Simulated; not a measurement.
Simulated powder pattern, Cu Kα, λ = 1.54184 Å (kinematic, ideal powder, no thermal factors, no anomalous dispersion; the 30 strongest lines at most, above 1 %, up to 2θ = 90°):

```csv
2θ (°),I/Imax (%)
27.50,100
45.40,25
45.82,48
53.90,30
54.64,14
66.15,7.8
67.45,3.7
73.06,5.8
73.69,11
84.19,16
85.09,7.7
```

The pattern belongs to a structure relaxed with HSE06 (plane waves, PAW).

Q: Which compound is it?
A. GaCuSe2, chalcopyrite
B. CdSe, zinc blende
C. MgSe, rock salt
D. CuI, CsCl type

A: A, GaCuSe2, chalcopyrite

Q: Give the lattice parameters.

A: a = 5.650 Å, c = 11.108 Å.

Space group I-42d (chalcopyrite). Symmetry was held in the HSE06 relaxation. No spin polarisation was allowed.

Potentials: the later of the program's two PAW sets.
